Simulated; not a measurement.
Simulated powder pattern, Cu Kα, λ = 1.54184 Å (kinematic, ideal powder, no thermal factors, no anomalous dispersion; the 30 strongest lines at most, above 1 %, up to 2θ = 90°):

| 2θ (°) | I/Imax (%) |
|---|---|
| 36.49 | 81 |
| 42.39 | 100 |
| 61.50 | 60 |
| 73.67 | 32 |
| 77.54 | 19 |

The pattern belongs to a structure relaxed with the unnamed program at the PBEsol level (PAW).

The compound is ZnO.

**Question.** Give the crystal system and the lattice parameters.

**Answer.** cubic, Fm-3m; a = 4.265 Å.

This is a known high-pressure phase of the composition, computed here at zero pressure and temperature. The PBEsol relaxation kept the symmetry of its start; phonons on a q-mesh show no instability. The volume moved by 16 % from the start of the relaxation.

Potentials: the later of the program's two PAW sets.
